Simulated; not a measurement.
BaTiO3:
```
CELL_PARAMETERS angstrom
      3.97020     0.00000     0.00000
      0.00000     3.97020     0.00000
      0.00000     0.00000     3.97020
ATOMIC_POSITIONS crystal
  Ba 0.50000 0.50000 0.50000
  Ti 0.00000 0.00000 0.00000
  O  0.50000 0.00000 0.00000
  O  0.00000 0.50000 0.00000
  O  0.00000 0.00000 0.50000
```

Relaxed with PBEsol. Special points in fractions of this cell's reciprocal vectors: Γ (0.000, 0.000, 0.000); X (0.000, 0.500, 0.000); M (0.500, 0.500, 0.000); R (0.500, 0.500, 0.500).

Task: List the band energies nearest the valence-band maximum at these points for PBEsol (plane waves, PAW).

Result: In eV from the valence-band maximum; about four levels below and three above (degenerate sets whole), none deeper than 8.9 eV; points with the same levels are listed once.

| k | below | above |
|---|---|---|
| Γ | -1.17 -1.17 -1.17 -0.07 -0.07 -0.07 | 1.82 1.82 1.82 |
| X | -1.86 -1.86 -0.67 -0.67 | 1.96 3.66 3.66 |
| M | -1.70 -0.82 -0.82 -0.05 | 3.68 3.68 4.11 |
| R | -2.33 -2.33 -2.33 0.00 0.00 0.00 | 4.38 4.38 4.38 |

Space group Pm-3m (cubic perovskite). This is a known high-temperature phase of the composition, computed here at zero pressure and temperature. The PBEsol relaxation kept the symmetry of its start; its stability against distortions is not shown here. The run is not spin-polarised. Scalar-relativistic: spin–orbit coupling is off unless named, which matters more the heavier the elements.

Potentials: the earlier of the program's two PAW sets. The files were generated under PBE; for other functionals the program regenerates the frozen cores, and for LDA and PBEsol the local potential too.
